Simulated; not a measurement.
GaN:
Space group P4₂/mnm (No. 136); a = b = 5.470 Å, c = 3.183 Å, α = β = γ = 90.00°

| atom | site | symmetry | x | y | z |
|---|---|---|---|---|---|
| Ga | 4g | m.2m | 0.1794 | 0.1794 | 0.5000 |
| N | 4f | m.2m | 0.3175 | 0.3175 | 0.0000 |

Relaxed at zero pressure with PBEsol in a plane-wave PAW code.

Question: The volume is raised by 3 % and shape and atoms relax at that volume. What pressure results, and how do the axes share the change?

Answer: -4.8 GPa; a 1.1 %, b 1.1 %, c 0.7 %; the energy rises by 6 meV/atom.

Question: The gap sampled on the k-mesh is 1.88 eV before. And after?

Answer: 1.71 eV.

Question: Give the new structure.

Answer: 
Space group P4₂/mnm (No. 136); a = 5.5329 Å, b = 5.5329 Å, c = 3.2052 Å, α = 90.00°, β = 90.00°, γ = 90.00°

| atom | site | symmetry | x | y | z |
|---|---|---|---|---|---|
| Ga | 4g | m.2m | 0.1792 | 0.1792 | 0.5000 |
| N | 4f | m.2m | 0.3181 | 0.3181 | 0.0000 |

The phase is kept; no other phase was compared at this pressure.

Space group P4_2/mnm. The start of the workflow was typed in or built on a structure type; neither database checked (COD, Materials Project) lists it. It is not the phase usual at ambient conditions (space group No. 186, 216). Symmetry was held in the PBEsol relaxation; phonons on a q-mesh show no instability. Spin–orbit coupling is left out wherever it is not named.

Potentials: the earlier of the program's two PAW sets. The files were generated under PBE; for other functionals the program regenerates the frozen cores, and for LDA and PBEsol the local potential too.
